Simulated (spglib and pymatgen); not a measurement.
```cif
data_Pb4S4
_chemical_formula_sum 'Pb4 S4'
_space_group_name_H-M_alt 'Pnma'
_space_group_IT_number 62
_space_group_name_Hall '-P 2ac 2n'
_cell_length_a 8.56195
_cell_length_b 4.27270
_cell_length_c 6.07711
_cell_angle_alpha 90.000
_cell_angle_beta 90.000
_cell_angle_gamma 90.000
loop_
_atom_site_label
_atom_site_type_symbol
_atom_site_symmetry_multiplicity
_atom_site_Wyckoff_symbol
_atom_site_fract_x
_atom_site_fract_y
_atom_site_fract_z
_atom_site_occupancy
Pb1 Pb 4 c 0.37651 0.25000 0.23570 1
S1 S 4 c 0.15165 0.75000 0.20526 1
```

Problem. Do the factor-group analysis of the Γ-point phonons.

Solution. Point group mmm, 8 atoms in the primitive cell, 24 modes. Γ = 4Ag + 2B1g + 4B2g + 2B3g + 2Au + 4B1u + 2B2u + 4B3u. Acoustic: B1u + B2u + B3u. IR active: 3B1u + B2u + 3B3u. Raman active: 4Ag + 2B1g + 4B2g + 2B3g. Silent: 2Au. (Labels as in phonopy's character tables, standard setting.)

Coordinates from mp-1091375 of the Materials Project (computed, not measured). By spglib and pymatgen, symprec 0.01 Å.
